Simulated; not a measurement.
## TiO2, first-principles data

TiO₂:
```
CELL_PARAMETERS angstrom
      5.11905     0.00000     0.00000
      0.00000     9.16956     0.00000
      0.00000     0.00000     5.43977
ATOMIC_POSITIONS crystal
  Ti 0.13797 0.37108 0.40478
  Ti 0.86203 0.62892 0.59522
  Ti 0.36203 0.62892 0.90478
  Ti 0.63797 0.37108 0.09522
  Ti 0.63797 0.12892 0.59522
  Ti 0.36203 0.87108 0.40478
  Ti 0.86203 0.87108 0.09522
  Ti 0.13797 0.12892 0.90478
  O  0.46470 0.26999 0.39074
  O  0.53530 0.73001 0.60926
  O  0.03530 0.73001 0.89074
  O  0.96470 0.26999 0.10926
  O  0.96470 0.23001 0.60926
  O  0.03530 0.76999 0.39074
  O  0.53530 0.76999 0.10926
  O  0.46470 0.23001 0.89074
  O  0.81578 0.01034 0.85154
  O  0.18422 0.98966 0.14846
  O  0.68422 0.98966 0.35154
  O  0.31578 0.01034 0.64846
  O  0.31578 0.48966 0.14846
  O  0.68422 0.51034 0.85154
  O  0.18422 0.51034 0.64846
  O  0.81578 0.48966 0.35154
```

Space group Pbca (No. 61); conventional cell a = 5.1191 Å, b = 9.1696 Å, c = 5.4398 Å, α = β = γ = 90.00°.

Method: plane-wave PAW PBEsol. The cell and atoms are relaxed at this level. Other levels are named where they apply.

**Cell and energy**

```
Quantity                                                       Value
-----------------------------------------------------  -------------
Volume per atom                                             10.64 Å³
Density                                                   4.16 g/cm³
Formation energy from the elements (no fitted shifts)  -3.08 eV/atom
```

**Electronic structure**

```
Quantity                                                   Result
----------------------------  -----------------------------------
Band gap                                         2.35 eV (direct)
Valence-band maximum                                         at Γ
Conduction-band minimum                                      at Γ
Electron effective mass       0.57, 5.1, 11 mₑ (principal values)
Hole effective mass           1.4, 1.4, 1.6 mₑ (principal values)
HSE06 gap on the PBEsol cell                              3.88 eV
```

**Mechanics**

```
Item                                                                                                                                       Result
--------------------------------------------  ---------------------------------------------------------------------------------------------------
Bulk modulus (Birch–Murnaghan fit)                                                                                                        196 GPa
Pressure derivative B′                                                                                                                        4.7
Elastic constants (relaxed ions, GPa)         C11 = 303, C22 = 303, C33 = 316, C12 = 174, C13 = 152, C23 = 167, C44 = 85.6, C55 = 104, C66 = 99.6
Mechanical stability                                                                                       stable (all eigenvalues of C positive)
Hill bulk and shear moduli                                                                                                       212 and 85.2 GPa
Young's modulus                                                                                                                           225 GPa
Poisson's ratio                                                                                                                              0.32
Debye temperature from the elastic constants                                                                                                687 K
```

**Phonons**

```
Property                                                                   Value
--------------------------------------------------  ----------------------------
Highest zone-centre frequency (without LO–TO term)                     844 cm^-1
Zone-centre stability                                     no imaginary mode at Γ
Dynamical stability on the path                     stable (no imaginary branch)
Zero-point energy                                                  71.1 meV/atom
Vibrational entropy at 300 K                             16.8 J/(K·mol of atoms)
```

Symmetry was held in the PBEsol relaxation. The run is not spin-polarised. The references are the lowest solids computed at this level, not always the standard phases (solids in place of the gases).

Potentials: the earlier of the program's two PAW sets. The files were generated under PBE; for other functionals the program regenerates the frozen cores, and for LDA and PBEsol the local potential too.
